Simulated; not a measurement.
WP4Si2:
```
CELL_PARAMETERS angstrom
      3.45633     0.00000     0.00000
     -1.72817     2.99327     0.00000
      0.00000     0.00000    45.00000
ATOMIC_POSITIONS crystal
  P  0.33333 0.66667 0.39692
  Si 0.66667 0.33333 0.41920
  P  0.66667 0.33333 0.46864
  W  0.00000 0.00000 0.50000
  P  0.66667 0.33333 0.53136
  Si 0.66667 0.33333 0.58080
  P  0.33333 0.66667 0.60308
```
Free-standing layer in the xy plane with vacuum along z and no interaction between images.

Relaxed with r²SCAN+D4. Special points in fractions of this cell's reciprocal vectors: Γ (0.000, 0.000, 0.000); M (0.500, 0.000, 0.000); K (0.333, 0.333, 0.000).

Question: List the band energies nearest the valence-band maximum at these points for r²SCAN+D4 in a plane-wave PAW code.

Answer: In eV from the valence-band maximum; about four levels below and three above (degenerate sets whole), none deeper than 8.9 eV; points with the same levels are listed once.

```
k                          below                above
-  -----------------------------  -------------------
Γ  -1.43 -1.43 -1.36 -1.36 -0.43  2.66 2.66 2.72 2.72
M        -2.73 -1.59 -1.31 -1.27       1.32 1.40 1.74
K         -2.58 -2.21 -2.13 0.00       0.58 1.75 2.39
```

Space group P-6m2 (MA2Z4 (prismatic core, outer Z over the empty site)-type). The layer was typed in or built on a layer type; whether it exists free-standing was not checked. The r²SCAN+D4 relaxation kept the symmetry of its start; its stability against distortions is not shown here. The run is not spin-polarised. Spin–orbit coupling is left out wherever it is not named.

Potentials: the later of the program's two PAW sets.
